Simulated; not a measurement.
## CsI: computed properties

All numbers below come from DFT PBE, scalar-relativistic, plane waves, PAW.

Settings: cutoff 420 eV, Γ-centred mesh 6×6×4 on the computed 4-atom cell, Gaussian smearing of 0.02 eV; no spin polarisation.

The structure is relaxed at this level of theory with its symmetry kept, and needn't be the ground state of this composition.

```cif
data_structure
_symmetry_space_group_name_H-M 'P6/mmm'
_symmetry_Int_Tables_number 191
_cell_length_a 6.5144
_cell_length_b 6.5144
_cell_length_c 10.9063
_cell_angle_alpha 90.000
_cell_angle_beta 90.000
_cell_angle_gamma 120.000
_cell_volume 400.82
loop_
_atom_site_label
_atom_site_type_symbol
_atom_site_symmetry_multiplicity
_atom_site_Wyckoff_symbol
_atom_site_fract_x
_atom_site_fract_y
_atom_site_fract_z
_atom_site_occupancy
Cs1 Cs 2 e 0.00000 0.00000 0.16390 1
I1 I 2 c 0.33333 0.66667 0.00000 1
```

```json
{
 "Space group": "P6/mmm (No. 191)",
 "Volume per atom": "100.21 Å³",
 "Formation energy from the elements' standard states (uncorrected)": "-1.071 eV/atom",
 "Kohn–Sham band gap": "0.75 eV",
 "Orbital (Löwdin) character of the top 1 eV of the valence band": "I 5p 94 %",
 "Bader charge by site (e)": "Cs (2 in the cell) 0.82, I (2 in the cell) -0.82"
}
```

Spin-orbit coupling is left out, which matters for the bands of heavy elements. The cell holds layers, chains or molecules and no dispersion correction was added, so their binding is poorly described.

Another cell of CsI relaxed alike, in Fm-3m, lies 0.50 eV/atom lower, so this cell isn't the stable form at this level.

The cell was found from a structure generator's guess, not taken from experiment. Kohn–Sham gaps at this level usually fall short of measured ones.

Wall-clock times, where recorded: PBE cell relaxation (2 runs, 2 to 4 atoms), 11 to 36 s each; PBE single point (4 atoms), 1.7 min. They ran on one thread of Arm Neoverse V1. Launch command: `dft run input.yaml --threads 1 --pin off --max-ram 2560MiB --backend cpu --events-out ev --progress --plain --runs-dir out`. The times give a sense of scale, and aren't a controlled comparison. The hosts were shared with other jobs. The program was a development build.
